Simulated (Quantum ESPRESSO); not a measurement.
Field gradients of RbAlH$_{4}$ from a PBE PAW density (pw.x of a modified build of Quantum ESPRESSO, JTH datasets) with the all-electron reconstruction of Petrilli and co-workers, 30 Ha, k-mesh 3×4×3 through Γ:

```
AlRbH4
1.0
    9.34242     0.00000     0.00000
    0.00000     5.81072     0.00000
    0.00000     0.00000     7.56195
Rb Al H
4 4 16
Direct
  0.18130   0.25000   0.65968
  0.81870   0.75000   0.34032
  0.31870   0.75000   0.15968
  0.68130   0.25000   0.84032
  0.06181   0.25000   0.18635
  0.93819   0.75000   0.81365
  0.43819   0.75000   0.68635
  0.56181   0.25000   0.31365
  0.08012   0.02397   0.31168
  0.91988   0.97603   0.68832
  0.41988   0.97603   0.81168
  0.58012   0.02397   0.18832
  0.58012   0.47603   0.18832
  0.41988   0.52397   0.81168
  0.91988   0.52397   0.68832
  0.08012   0.47603   0.31168
  0.18882   0.25000   0.04001
  0.81118   0.75000   0.95999
  0.31118   0.75000   0.54001
  0.68882   0.25000   0.45999
  0.40263   0.25000   0.39926
  0.59737   0.75000   0.60074
  0.09737   0.75000   0.89926
  0.90263   0.25000   0.10074
```
Geometry: a computed entry of the Materials Project; it was not checked against measured cells. It is RbAlH4 in Pnma; whether this form has been observed was not checked. Stability against distortions was not tested.

Vzz is the sum of three terms, each taken along its main axis: the smooth valence density, the ions (nucleus and frozen core) with the augmentation charges of all other spheres, and the all-electron minus smooth density in the atom's own sphere. The split hangs on the datasets.  Cores are frozen. Against all-electron runs on small test molecules, this scheme's |Vzz| missed by −7 % on Al, −3 to +1 % on H. Rb had no test against all-electron runs.

```csv
site,smooth valence density,ions and other spheres,own sphere,Vzz (a.u.)
"Rb (atoms 1, 2, 3, 4)",0.009,-0.005,(withheld),(withheld)
"Al (atoms 5, 6, 7, 8)",-0.007,0.000,(withheld),(withheld)
"H1 (atoms 9, 10, 11, 12, 13, 14, …)",-0.040,0.130,(withheld),(withheld)
"H2 (atoms 17, 18, 19, 20)",-0.091,0.186,(withheld),(withheld)
"H3 (atoms 21, 22, 23, 24)",-0.158,0.258,(withheld),(withheld)
```

Task: Fill in the missing entries.

Result: 
- Rb (atoms 1, 2, 3, 4), own sphere: 0.120
- Rb (atoms 1, 2, 3, 4), Vzz (a.u.): 0.123
- Al (atoms 5, 6, 7, 8), own sphere: -0.049
- Al (atoms 5, 6, 7, 8), Vzz (a.u.): -0.055
- H1 (atoms 9, 10, 11, 12, 13, 14, …), own sphere: 0.000
- H1 (atoms 9, 10, 11, 12, 13, 14, …), Vzz (a.u.): 0.089
- H2 (atoms 17, 18, 19, 20), own sphere: 0.000
- H2 (atoms 17, 18, 19, 20), Vzz (a.u.): 0.095
- H3 (atoms 21, 22, 23, 24), own sphere: 0.000
- H3 (atoms 21, 22, 23, 24), Vzz (a.u.): 0.100
